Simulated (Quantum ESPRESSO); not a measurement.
Li₃ClO, space group Pm-3m (No. 221):

```xyz
5
Lattice="3.9083 0.0000 0.0000 0.0000 3.9083 0.0000 0.0000 0.0000 3.9083" Properties=species:S:1:pos:R:3 pbc="T T T"
Li     0.0000     1.9542     1.9542
Li     1.9542     0.0000     1.9542
Li     1.9542     1.9542     0.0000
Cl     0.0000     0.0000     0.0000
O      1.9542     1.9542     1.9542
```
Geometry: a computed entry of the Materials Project; it was not checked against measured cells. It is Li3ClO in Pm-3m; whether this form has been observed was not checked. Stability against distortions was not tested.

```csv
site,Wyckoff letter,site symmetry
Li,c,4/mmm
Cl,a,m-3m
O,b,m-3m
```

Cores are frozen. Against all-electron runs on small test molecules, this scheme's |Vzz| missed by +6 % on Li.

Q: Where does symmetry force the field gradient to vanish or to be axial, and what does PBE PAW (JTH datasets; density from pw.x of a modified build of Quantum ESPRESSO, gradients reconstructed from it by a script) give?

A: 
```csv
site,by symmetry,Vzz (a.u.),η_Q
Li,"axial, η = 0 (an axis of order 3 or more)",-0.068,0.00
Cl,vanishes (cubic site),0,–
O,vanishes (cubic site),0,–
```
